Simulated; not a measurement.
AlBPd3 (cubic perovskite, Pm-3m) at seven volumes, PBE in a plane-wave PAW code, scaled uniformly. One row is withheld.

| V (Å³/atom) | P (GPa) |
|---|---|
| 12.993 | 19.16 |
| 13.421 | 11.62 |
| 13.850 | 5.30 |
| 14.278 | 0.00 |
| 14.706 | -4.44 |
| 15.135 | -8.16 |
| 15.563 | ? |

Problem. Fit the shown pressures and predict the withheld one.

Solution. Third-order Birch–Murnaghan: P = (3/2)B₀(x^(7/2) − x^(5/2))[1 + (3/4)(B′ − 4)(x − 1)] with x = (V₀/V)^(2/3). Least squares on the six rows gives V₀ = 14.278 Å³/atom, B₀ = 161.4 GPa, B′ = 4.86. At V = 15.563, x = 0.9442 and P = -11.29 GPa. The run itself gave -11.26 GPa.

The start of the workflow was typed in or built on a structure type; neither database checked (COD, Materials Project) lists it. Its standing as an ambient phase is unchecked. The cell was relaxed with PBE under the symmetry of its start; its stability against distortions is not shown here. No spin polarisation was allowed.

Potentials: the earlier of the program's two PAW sets.
